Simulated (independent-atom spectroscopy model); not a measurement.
Model calculation of the specular X-ray reflectivity by Parratt recursion with Névot-Croce roughness and Henke factors; no beam divergence or background; θ is the grazing angle of incidence, not 2θ. Photon energy 8047.8 eV (λ = 1.5406 Å).

Problem. A film of Pt lies on Si (density 2.33 g/cm³, roughness 0.62 nm). What thickness, density and surface roughness give this curve?

```tsv
θ (°)	log₁₀ R
0.08	-0.01
0.11	-0.02
0.14	-0.02
0.17	-0.03
0.2	-0.03
0.23	-0.04
0.26	-0.05
0.29	-0.05
0.32	-0.06
0.35	-0.07
0.38	-0.08
0.41	-0.09
0.44	-0.11
0.47	-0.13
0.5	-0.16
0.53	-0.20
0.56	-0.31
0.59	-0.53
0.62	-0.73
0.65	-1.04
0.68	-1.02
0.71	-1.28
0.74	-1.56
0.77	-1.37
0.8	-1.54
0.83	-2.03
0.86	-1.82
0.89	-1.70
0.92	-2.00
0.95	-2.51
0.98	-2.15
1.01	-2.01
1.04	-2.29
1.07	-2.90
1.1	-2.56
1.13	-2.31
1.16	-2.47
1.19	-3.07
1.22	-3.10
1.25	-2.67
1.28	-2.66
1.31	-3.05
1.34	-3.70
1.37	-3.14
1.4	-2.91
1.43	-3.07
1.46	-3.68
1.49	-3.85
1.52	-3.31
1.55	-3.23
1.58	-3.52
1.61	-4.30
1.64	-3.94
1.67	-3.55
1.7	-3.57
1.73	-3.99
1.76	-4.76
1.79	-4.10
1.82	-3.82
1.85	-3.93
```

Solution. The curve was made with thickness 29.2 nm, density 20.69 g/cm³ and roughness 0.61 nm. In a fit the fringe spacing fixes the thickness, the fringe contrast, and the critical angle where the film's is the higher one, the density, and the decay at high angle the roughness. Three successive clear minima on this grid, from 1.49° to 1.76°, give λ/(2Δsin θ) ≈ 33 nm without a refraction correction.
